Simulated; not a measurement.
Question: Each is relaxed and computed with r²SCAN in a plane-wave PAW code. Which is the only one with a gap?
(A) BN, Pm-3n (B on 6c, N on 6d)
(B) LaBRh3, cubic perovskite
(C) BAs, P4_2/mmc (B on 2d, As on 2f)
(D) TcB2, P6_3/mmc (Tc on 2c, B on 4f)

Answer: A, BN, Pm-3n (B on 6c, N on 6d). BN: gap 4.76 eV (indirect); BAs: metal; TcB2: metal; LaBRh3: metal. Constructed cells (a structure type filled with these elements, in neither database checked): BAs, P4_2/mmc (B on 2d, As on 2f). Typed or built starts, not in the databases checked: BN, Pm-3n (B on 6c, N on 6d). Not the usual ambient phase: BN, Pm-3n (B on 6c, N on 6d); BAs, P4_2/mmc (B on 2d, As on 2f). Standing as an ambient phase not checked: TcB2, P6_3/mmc (Tc on 2c, B on 4f); LaBRh3, cubic perovskite. All cells were relaxed under the symmetry of their starts (and spin orders); stability against distortions was not tested throughout. Rows with no word on spin ran without spin polarisation. Spin–orbit coupling is left out wherever it is not named.

Potentials: the later of the program's two PAW sets.
